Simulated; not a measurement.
**Question.** MgSe (wurtzite, space group No. 186) is relaxed with PBE (plane waves, PAW). What lattice parameters of the conventional cell result?

**Answer.** a = 4.257 Å, c = 6.865 Å.

**Question.** Give the free coordinates with the occupied sites.

**Answer.** In one choice of origin and axes:

```tsv
atom	site	symmetry	x	y	z
Mg	2b	3m.	0.6667	0.3333	0.4980
Se	2b	3m.	0.3333	0.6667	0.3770
```

**Question.** Is it a metal or does it have a gap at this level?

**Answer.** A gap of 2.56 eV, direct.

Space group P6_3mc (wurtzite). The first step of the workflow began from a Materials Project structure, measured or hypothetical; the Crystallography Open Database copy checked does not list it. COD files the formula under space group No. 225, so this cell is another polymorph or a model. Whether it is the stable phase at ambient conditions was not checked. Symmetry was held in the PBE relaxation; whether a distortion lowers the energy is not shown. Scalar-relativistic: spin–orbit coupling is off unless named, which matters more the heavier the elements.

Potentials: the later of the program's two PAW sets.
